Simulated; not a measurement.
Na4IrO4:
```
CELL_PARAMETERS angstrom
      7.12221     0.00000     0.00000
      0.00000     7.12221     0.00000
      0.00000     0.00000     4.71195
ATOMIC_POSITIONS crystal
  Na 0.80223 0.40805 0.00000
  Na 0.69777 0.09195 0.50000
  Na 0.59195 0.80223 0.00000
  Na 0.90805 0.69777 0.50000
  Ir 0.00000 0.00000 0.00000
  O  0.91607 0.74506 0.00000
  O  0.58393 0.75494 0.50000
  O  0.25494 0.91607 0.00000
  O  0.24506 0.58393 0.50000
  Na 0.30223 0.90805 0.50000
  Na 0.19777 0.59195 0.00000
  Na 0.09195 0.30223 0.50000
  Na 0.40805 0.19777 0.00000
  Ir 0.50000 0.50000 0.50000
  O  0.41607 0.24506 0.50000
  O  0.08393 0.25494 0.00000
  O  0.75494 0.41607 0.50000
  O  0.74506 0.08393 0.00000
```
The run started spin-polarised and ended antiferromagnetic.

Relaxed with PBEsol.

Question: Map the valence electron density (e/Å³), cut off at 4 on the plane through (0.802, 0.408, 0.000) spanned by u = [1, 0, 0] and v = [0, 1, 0] in lattice vectors, from the unnamed program at the PBEsol level (PAW).

Answer: x is the fraction of u, y of v (the angle between them is 90°; rows are the nearest grid lines); atoms in the plane: Na at (0.00, 0.00), Na at (0.79, 0.39), Ir at (0.20, 0.59), O at (0.11, 0.34), O at (0.45, 0.51), Na at (0.40, 0.18), Na at (0.61, 0.79), O at (0.28, 0.85), O at (0.94, 0.68).
```
|9995000000000000000000000000000005999|
|9971000112221100000000000000000001799|
|5410000136764210000000000000000000145|
|0000001499999520000149972000000000000|
|0000001499999520000399999100000000000|
|1000001246774210001799999300000012221|
|3110001123332100000499999200000135653|
|9421235654211000000012210000001499999|
|8423799999941100100000000000001389998|
|4324999999952112221100000000001247974|
|1113999999942359998410000000000001111|
|0012599999632489999520000000000000000|
|0001223332111369999410000014773100000|
|0012232211001237985210000159999400000|
|1259996310000001111000000299999910001|
|1499999410000000000000000199999710001|
|1389999410000000000000000002331000001|
|0123432100003999610000000000000000000|
|0001111000029999940000000000000000000|
|0000000000039999971000000000000000000|
|0000000000018999930000000000000000000|
|5410000000000111000000000000000000145|
|9971000000000000000000000000000001799|
|9995000000000000000000000000000005999|
```
Scale: ten equal steps from 0.019 (start of '0') to 4.00 (end of '9'), in the order '0123456789'; x runs from 0.000 to 1.00, y from 0.000 (bottom) to 1.00 (top).

The density is the valence pseudo-density with augmentation charge, so density and ELF within about 1 Å of a nucleus are not all-electron values.

Space group I4/m. The first step of the workflow began from a Materials Project structure, measured or hypothetical; the Crystallography Open Database copy checked does not list it. Whether it is the stable phase at ambient conditions was not checked. Symmetry was held in the PBEsol relaxation, as lowered by the spin order; whether a distortion lowers the energy is not shown. Spin order of the final state: antiferromagnetic, chosen from 5 collinear starts compared on coarse meshes (ties went to the first, and starts can fall back to one state), not a proven ground state. No Hubbard U is applied. Spin–orbit coupling is left out wherever it is not named.

Potentials: the later of the program's two PAW sets.
